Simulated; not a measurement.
CaTiO3 in space group Pnma (No. 62; Ca on 4c, Ti on 4b, O on 4c, O on 8d), PBEsol (plane waves, PAW), all energies at zero smearing, with the estimated change up to a 700 eV cutoff added, with one set of potentials and settings (totals compare only within such a set). Cell of 20 atoms (4 Ca, 4 Ti, 12 O): -23835.110 eV.

| element | reference phase | E (eV/atom) |
|---|---|---|
| Ca | Fm-3m, 1 atoms in the cell | -1793.7332 |
| Ti | P6/mmm, 3 atoms in the cell | -2473.9163 |
| O | C2/m, 4 atoms in the cell, spin-polarised | -558.3609 |

Formation energy per atom, worked out: (-23835.110 − 4×(-1793.7332) − 4×(-2473.9163) − 12×(-558.3609))/20 = -3.209 eV/atom (-310 kJ per mol of atoms), at 0 K, without zero-point energy or fitted corrections.

The first step of the workflow began from a Materials Project structure, measured or hypothetical; the Crystallography Open Database files this formula in space group No. 62, but the cells were not matched. Whether it is the stable phase at ambient conditions was not checked. The PBEsol relaxation kept the symmetry of its start; phonons on a q-mesh show no instability. The run is not spin-polarised. The references are the lowest solids computed at this level, not always the standard phases (solids in place of the gases).

Potentials: the earlier of the program's two PAW sets. The files were generated under PBE; for other functionals the program regenerates the frozen cores, and for LDA and PBEsol the local potential too.
